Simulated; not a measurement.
# Equation of state of ZrHg

```
Zr Hg
1.0
     3.14801    0.00000    0.00000
     0.00000    3.14801    0.00000
     0.00000    0.00000    4.28170
Zr Hg
1 1
Direct
  0.50000 0.50000 0.50000
  0.00000 0.00000 0.00000
```

Structure from Materials Project entry mp-2510 (possibly hypothetical), not relaxed further.

Spin–orbit coupling is left out, though it moves levels of the heavy atoms by tenths of an eV or more.

Methods: DFT, PBEsol, all-electron LAPW, scalar-relativistic; DFT, PBEsol, PAW with the program's default frozen-core files, scalar-relativistic.

For LAPW: a Γ-centred 12×12×9 k mesh, Fermi–Dirac smearing of 0.03 eV, basis error target 0.5 meV/atom, no spin polarisation. PAW takes a cutoff of 420 eV at this cell (files made with PBE, cores remade for this functional). The runs share mesh, smearing and spin set-up. Plane-wave (PAW) pressures include the program's estimate of the Pulay term.

The cell above is scaled evenly, with fractional coordinates and shape held.

| V/V(cell) | V (Å³/atom) | P, LAPW (GPa) | P, PAW (GPa) | free energy over the lowest listed, PAW (meV/atom) |
| --- | --- | --- | --- | --- |
| 0.9405 | 19.953 | 3.27 | 3.25 | 5.0 |
| 0.9700 | 20.579 | -0.56 | -0.57 | 0.0 |
| 1.0000 | 21.216 | -3.82 | -3.83 | 8.9 |
| 1.0300 | 21.852 | -6.54 | -6.55 | 29.7 |
| 1.0600 | 22.489 | -8.80 | -8.81 | 60.4 |

Q: What do Birch–Murnaghan fits to the pressures give?

A: LAPW: V0 = 20.48 Å³/atom, B0 = 118 GPa, B0′ = 4.8; PAW: V0 = 20.48 Å³/atom, B0 = 118 GPa, B0′ = 4.8.

PAW's V0 lies -0.01 % from the all-electron value and its B0 0.0 %. With shape and internal coordinates held, B0 is an upper bound to the relaxed modulus.

Cost: 10 timed runs behind this (inputs of 2 atoms) took 6.1 to 55 s of wall time each (median 30 s), on one thread (processor not recorded). The program was a development build.
